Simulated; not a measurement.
A distorted cell of MoSe2 (2H-MoS2 type, space group P6_3/mmc):

```
CELL_PARAMETERS angstrom
      3.22765     0.00000     0.00000
     -1.61383     2.79523     0.00000
      0.00000     0.00000    12.34574
ATOMIC_POSITIONS crystal
  Mo 0.33333 0.66667 0.25000
  Mo 0.66667 0.33333 0.75000
  Se 0.33333 0.66667 0.61469
  Se 0.66667 0.33333 0.11469
  Se 0.66667 0.33333 0.38531
  Se 0.29878 0.64137 0.88531
```

These are PBEsol-D3(BJ) (plane waves to 420 eV, PAW, scalar-relativistic) values and carry that method's errors. k mesh 9×9×3 (Γ-centred), Fermi-Dirac smearing 0.05 eV. E stands for the smeared free energy. Compression counts positive. MoSe2 is run without spin polarisation. MoSe2 was relaxed with its symmetry unable to fall. The PAW data are the program's earlier set.

### Question
What forces act on the atoms (eV/Å, Cartesian)?

### Answer
```tsv
atom	Fx	Fy	Fz
Mo1	-0.008	-0.007	-0.001
Mo2	-0.693	-0.646	-0.107
Se3	0.018	0.028	-0.005
Se4	-0.011	-0.010	0.001
Se5	0.003	0.003	0.000
Se6	0.691	0.633	0.111
```

### Question
What is the stress tensor (GPa)?

### Answer
```
   0.47     0.39     1.48
   0.39    -0.32     1.33
   1.48     1.33     0.28
```
The pressure, a third of the trace, is 0.14 GPa.

### Question
In it atom 6 sits (-0.071, -0.071, 0.000) Å away from its relaxed site. What is its energy relative to the relaxed cell?

### Answer
46 meV/cell.

(A displaced cell: forces are minus the slopes of the energy, force constants its curvatures, and phonons follow from these.)
